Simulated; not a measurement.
**A decomposition energy, worked out: TbCl**

Computed with an electronic-structure code, DFT PBE, scalar-relativistic, plane waves, PAW, and for the lanthanide a 4f-in-core norm-conserving potential. All cells share a 690 eV cutoff and Γ-centred k meshes spaced at most about 0.3 Å⁻¹ (about 0.25 or finer for metals, 2π included). No spin polarisation.

Formation energies are uncorrected and refer to the elements' standard structures at the same level (Cl₂ as a molecule).

These are static total energies at zero pressure.

A trial structure of TbCl (reached from: ErN type (Fm-3m); relaxed: space group Fm-3m (No. 225), a = 5.592 Å) has a formation energy of -1.063 eV/atom. At its composition the lowest mixture among the elements and 2 reference phases computed alike (others may be missing) consists of these:

| phase | source | ΔE_f (eV/atom) |
| --- | --- | --- |
| Tb (solid) | element | 0.000 |
| Tb2Cl3 (C2/m) | Materials Project | -1.875 |

**Question.** Write the balanced decomposition and find its energy per atom, per formula unit and per mole of formula units.

**Answer.** Balancing Tb and Cl gives 3 TbCl → Tb + Tb2Cl3. The left side holds 6 atoms, and the products take 1/6 (Tb) and 5/6 (Tb2Cl3) of them. The mixture therefore lies at 1/6 × (0.000) + 5/6 × (-1.875) = -1.563 eV/atom. The reaction energy is -1.563 − (-1.063) = -0.500 eV/atom. Times 2 atoms that is -1.000 eV per TbCl, and times 96.485 it is -96 kJ per mole of TbCl. Decomposition is downhill, so the trial structure is unstable against this mixture.

The lanthanide is trivalent by construction, without f bands, f moments or other valences. The reference runs of the other elements, and any phases without the lanthanide, used 420 eV, which shifts energies against them by under 10 meV/atom. The lanthanide's reference is the lowest of its hcp, dhcp and fcc cells.
